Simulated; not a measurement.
## Calculated with an electronic-structure code: Cs₂Ag₆Pd, settings compared

The command:

```bash
dft run input.yaml --threads 1 --pin off --max-ram 2560MiB --backend cpu --events-out ev --progress --plain --runs-dir out
```

Input:

```yaml
crystal:
  lattice:
    - [-3.787064, 3.787064, 3.893676]
    - [3.787064, -3.787064, 3.893676]
    - [3.787064, 3.787064, -3.893676]
  atoms:
    - { symbol: Pd, position: [0.0, 0.0, 0.0] }
    - { symbol: Cs, position: [0.75, 0.25, 0.5] }
    - { symbol: Cs, position: [0.25, 0.75, 0.5] }
    - { symbol: Ag, position: [0.79379, 0.79379, 0.58758] }
    - { symbol: Ag, position: [0.79379, 0.20621, 0.0] }
    - { symbol: Ag, position: [0.20621, 0.20621, 0.41242] }
    - { symbol: Ag, position: [0.20621, 0.79379, 0.0] }
    - { symbol: Ag, position: [0.65006, 0.65006, 0.0] }
    - { symbol: Ag, position: [0.34994, 0.34994, 0.0] }
  symmetry: { tolerance: 0.0003 }
kpoints:
  mp_grid: { grid: [4, 4, 4], shift: [0, 0, 0] }
magnetization:
  spin_polarized: false
scf:
  occupations: { method: methfessel_paxton, width: 0.1239 }
hamiltonian:
  pseudopotentials: { kind: paw }
  xc: r2scan
basis:
  ecutwfc: 500
output:
  forces: true
  stress: true
  eigenvalues: true
  write_density: true
  write_potential: true
  elf: true
  volumetric_format: npy
```

Origin of the cell: a known structure type with other elements, at an estimated volume, so it need not be a known compound.

Output of this run (shortened):

```
Pseudopotentials: kind: paw
Pseudopotential: Pd, paw, valence charge 18, recommended cutoff 500 eV (meta_gga), Pd.paw
Pseudopotential: Cs, paw, valence charge 9, recommended cutoff 500 eV (meta_gga), Cs.paw
Pseudopotential: Ag, paw, valence charge 19, recommended cutoff 500 eV (meta_gga), Ag.paw
Functional definition: r2SCAN
  exchange = r2scan_x(k0 = k0, k1 = k1, a1 = a1)
  correlation = r2scan_c
Crystal: 9 atoms, lattice volume = 223.370 Å³
Basis set: ecut = 500 eV, 5643 PW (Γ), exchange–correlation on 200×200×200 points (64 copies of the dense FFT grid, shifted against one another)
Bands: 90, of which v1, the nominal top of the filled ones, is band 75 counted from 1 (74 counted from 0)
Symmetry: 16 space group operations
[… 11 lines left out …]
Initial density: superposition of atomic densities (neutral atoms: chi_scale 0, normalization atom), corrected by the library's trained network
Functional: x = r2scan, c = r2scan; τ floored in thin density (d = 2e-4 eV/Å³)
SCF iter   1: F=—  HF=-63973.466863 eV  Δρ=9.70e-3  dr2=2.74e-1  dr2_τ=7.88e-2  defer=11
SCF iter   2: F=—  HF=-63973.473497 eV  S|Δr|=    0.00e0  Δρ=4.72e-3  dr2=3.25e-2  dr2_τ=5.33e-3  defer=53
SCF iter   3: F=—  HF=-63973.472789 eV  S|Δr|=    0.00e0  Δρ=2.31e-3  dr2=1.46e-2  dr2_τ=1.13e-3  defer=53
SCF iter   4: F=—  HF=-63973.471737 eV  S|Δr|=    0.00e0  Δρ=7.55e-4  dr2=2.00e-3  dr2_τ=1.87e-4  defer=53
SCF iter   5: F=—  HF=-63973.471749 eV  S|Δr|=    0.00e0  Δρ=3.19e-4  dr2=2.97e-4  dr2_τ=9.55e-6  defer=53
SCF iter   6: F=—  HF=-63973.471831 eV  S|Δr|=    0.00e0  Δρ=8.01e-5  dr2=1.64e-5  dr2_τ=1.09e-6  defer=53
SCF iter   7: F=—  HF=-63973.471620 eV  S|Δr|=    0.00e0  Δρ=3.24e-5  dr2=2.22e-6  dr2_τ=1.80e-7  defer=53
SCF iter   8: F=—  HF=-63973.471620 eV  S|Δr|=    0.00e0  Δρ=1.16e-5  dr2=3.73e-7  dr2_τ=2.82e-8  defer=53
SCF iter   9: F=-63973.471620 eV  HF=-63973.471620 eV  S|Δr|=    0.00e0  Δρ=3.16e-6  dr2=3.02e-8  dr2_τ=1.34e-9
SCF 1 converged in 9 iterations: F = -63973.471620 eV  dr2 = 3.02e-8
SCF converged after 9 iterations
Stability not checked: this state was not tested for a lower state beside it, because cold or Methfessel-Paxton smearing, or corrected tetrahedra, fill the levels in a way that the test cannot read (fill_not_monotonic; […]
Free energy (F): -63973.471620 eV
Harris-Foulkes:  -63973.471620 eV  (|F-HF|=4.29e-9)
Internal energy: -63973.474416 eV  (E = F + TS)
E sigma→0 (E₀):  -63973.472319 eV
Entropy (-TS):   0.002796 eV (0.311 meV/atom)
Fermi energy:    11.741018 eV
--- Per-component energies (eV) ---
  E_band       = -2434.696382
  E_kinetic    = 4004.049274
  E_local      = -23760.433688  (includes V_loc(G=0)·N_el)
  E_nonlocal   = 769.033629
  E_hartree    = 10736.314079
  E_xc         = -1561.883816
  E_vxc        = -2096.291840  (∫ρ·V_xc dr)
  E_paw        = -37503.285433  (= ΣΔE_a)
  E_vpaw       = -2969.752719  (= ΣTr[D̂ρ^β])
  E_aug_tail   = 0.000493  (compensation charges beyond the density's cutoff)
  E_vtau       = 146.054307  (kinetic-family band-sum trace: ∫τ·v_τ [+ j·A + Jᵃ·Aᵃ] dr)
  E_ewald      = -16653.860762
  E_core_change = -3.408193  (= ΣΔE_core)
  E_smearing   = 0.002796  (= −TS)
  Σ components = -63973.471620   (vs F -63973.471620, Δ=0.00e0)
--- Forces (eV/Å), atoms counted from 1 ---
[… 4 lines left out …]
  atom   5  Ag     4.592567    -4.592567    -0.000000
  atom   6  Ag     4.592567     4.592567     0.000000
  atom   7  Ag    -4.592567     4.592567    -0.000000
  atom   8  Ag     0.000000     0.000000     2.927183
  atom   9  Ag     0.000000     0.000000    -2.927183
  max |Σ_I F_I| component: 8.88e-16 eV/Å
--- Stress (GPa, compression-positive) ---
       21.573511       0.000000       0.000000
        0.000000      21.573511      -0.000000
        0.000000      -0.000000       7.987654
  P = ⅓ Tr σ = 17.0449 GPa (170.449 kbar)
```

The same input was run again with these changes:

1. `scf.initial_density.chi_scale` default → 0.0; `scf.lower_state_search` default → "off"
2. `scf.initial_density.chi_scale` default → 0.3
3. `kpoints.mp_grid.grid` [4, 4, 4] → [6, 6, 6]; `scf.n_extra_bands` default → 32; `scf.eigensolver.kind` default → davidson; `basis.precision` default → f64
4. `kpoints.mp_grid.grid` [4, 4, 4] → [0, 4, 4]; `scf.max_iter` default → 50

```
 run            end  SCF iterations  P (GPa)  max force component (eV/Å)  moment (μB)  ΔE(σ→0) (meV/atom)
base      converged               9    17.04                       4.593            –                   0
   1      converged              10    17.04                       4.593            –                0.00
   2      converged              13    17.04                       4.593            –                0.00
   3      converged              10    16.90                       4.584            –               -1.28
   4  input refused               0        –                           –            –                   –
```

Energies are compared only where functional, datasets, charge and starting cell are the same.

The base run took 30 s on 1 thread of AMD EPYC 7R13 Processor (Zen 3) (shared host), peak memory 1.2 GiB, from the program's own first density.
